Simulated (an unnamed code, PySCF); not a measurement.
### Question
Name substances whose values fall in all of these windows: mean static polarisability 24 to 33 bohr³ (ωB97X/def2-TZVPD, PySCF); vertical ionisation energy (to the doublet) 14 to 20 eV (CCSD(T)/CBS(def2-TZVPPD,def2-QZVPPD), the unnamed code); highest occupied level -19 to -13 eV (M06-2X/def2-TZVPD, PySCF).

### Answer
Several could match; the one computed here: 

| substance | mean static polarisability | vertical ionisation energy (to the doublet) | highest occupied level | conditions |
|---|---|---|---|---|
| ClZn+ (SMILES [Cl][Zn+]) | 29.2 bohr³ | 17.64 eV | -16.26 eV | gas phase, geometry PBE0-D3(BJ)/def2-TZVP; geometry B3LYP-D3(BJ)/def2-TZVP (unnamed code). Frozen core, no spin-orbit coupling; gas phase, geometry B3LYP-D3(BJ)/def2-TZVP |

Stability and synthesis are not judged here.
